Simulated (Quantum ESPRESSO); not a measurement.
```
LiNbO2
1.0
    2.92178     0.00000     0.00000
   -1.46089     2.53034     0.00000
    0.00000     0.00000    10.45103
Li Nb O
2 2 4
Cartesian
  0.00000   0.00000   0.00000
  0.00000   0.00000   5.22551
  0.00000   1.68689   7.83827
  1.46089   0.84345   2.61276
  0.00000   1.68689   1.27325
  1.46089   0.84345   9.17778
  1.46089   0.84345   6.49876
  0.00000   1.68689   3.95227
```
The cell comes from the Materials Project (a computed structure). It is LiNbO2 in P6₃/mmc; whether this form has been observed was not checked. Stability against distortions was not tested. Forces on the atoms reach 0.35 eV/Å at this level. The run has no spin polarisation.

A lattice sum over point charges, one formal value an element (Li +1, Nb +3, O -2), with no Sternheimer factor, costs far less than a self-consistent run. Taken along the main axis of each site's self-consistent tensor, it gives:

```
site                  V along that axis, point charges (a.u.)
--------------------  ---------------------------------------
Nb (atoms 3, 4)                                        -0.094
O (atoms 5, 6, 7, 8)                                    0.020
```

How do the values of a PBE PAW density (pw.x of a modified build of Quantum ESPRESSO, JTH datasets) with the all-electron reconstruction of Petrilli and co-workers compare?


| site | Vzz, PAW (a.u.) | PAW over point charges |
|---|---|---|
| Nb | 0.410 | -4.3 |
| O | -0.174 | -8.5 |
Along that axis the sign differs on Nb, O.  Cores are frozen. Against all-electron runs on small test molecules, this scheme's |Vzz| missed by −2 to +6 % on O. Nb had no test against all-electron runs.
